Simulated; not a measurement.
## TiCo: reading a single point

```xyz
2
Lattice="2.9244 0.0000 0.0000 0.0000 2.9244 0.0000 0.0000 0.0000 2.9244" Properties=species:S:1:pos:R:3 pbc="T T T"
Ti    0.0000    0.0000    0.0000
Co    1.4622    1.4622    1.4622
```

The numbers come from plane-wave PAW DFT: PBE, with U_eff = 1.62 eV on Co d, U_eff = 2.67 eV on Ti d (all-electron-ortho-atomic projectors), spin-orbit coupling, 420 eV, 8×8×8 Γ-centred k points, fermi-dirac occupations (width 0.1 eV). Nothing was relaxed.

Magnetic state (reached from a saved solution, and it need not be the lowest): Co2 along (-0.45, 0.82, 0.36).

Problem. Give the Bader charges.

Solution. Bader charges in e: Ti +1.28, Co -1.28. In the mean Ti gives up most and Co takes most.

Problem. Is the cell too large or too small?

Solution. The pressure is 19.0 GPa (compression positive), so with the atoms held at these fractions the cell would first expand.

Problem. How large are the moments?

Solution. Co2 1.11 μB of spin moment in Bader basins; net size 0.80 μB a cell.

Problem. Is there a gap?

Solution. It is a metal, with about 1.2 states/eV a cell as the mean within 0.25 eV of the Fermi level, mostly Ti d (61 %) and Co d (20 %).

Problem. Are the atoms at rest?

Solution. The forces vanish by the symmetry of the sites.

Origin: a known structure type with other elements, at an estimated volume, so it need not be a known compound. Caveats: atoms or cell far from equilibrium; the SCF threshold is loose for a stress.

Timing: the run behind this (2 atoms in its input) took 57 s (wall time) on 2 threads (processor not recorded). The program was a development build.
